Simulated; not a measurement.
The relaxed structure here is a generated cell of Nb: the first start was made by placing the elements on the sites of a structure type, and the end was not matched to a known phase here, so it may be hypothetical. Known forms of Nb include space group No. 229.

One stationary structure of Nb. Level of theory: PBEsol (plane waves to 420 eV, PAW, scalar-relativistic).

```
CELL_PARAMETERS angstrom
      0.00000     2.67551     4.88732
      1.36405     0.00000     4.88732
      1.36405     2.67551     0.00000
ATOMIC_POSITIONS crystal
  Nb 0.25000 0.25000 0.25000
  Nb 0.00000 0.00000 0.00000
```

Problem. Determine the symmetry and give the standard cell with its independent sites.

Solution. Space group Fddd, origin choice 1 (No. 70); a = 2.728 Å, b = 5.351 Å, c = 9.775 Å, α = 90.00°, β = 90.00°, γ = 90.00°

| atom | site | symmetry | x | y | z |
|---|---|---|---|---|---|
| Nb | 8a | 222 | 0.0000 | 0.0000 | 0.0000 |

This is the AFLOW prototype A_oF8_70_a.

Problem. Give the shortest distances between elements (the closest pairs, up to four, under 3.6 Å).

Solution. Nb–Nb 2.73 Å.

- Volume per atom: 17.84 Å³
- Band gap: no gap (metallic)
- Density of states at the Fermi level: about 1.1 states/eV/atom (0.05 eV Fermi–Dirac broadening, 20×20×20 k-mesh)

No spin polarisation in the result.

The run could not lower the symmetry of its start; a shaken copy of this end point relaxes with PBEsol to Im-3m (No. 229), 0.16 eV/atom lower.
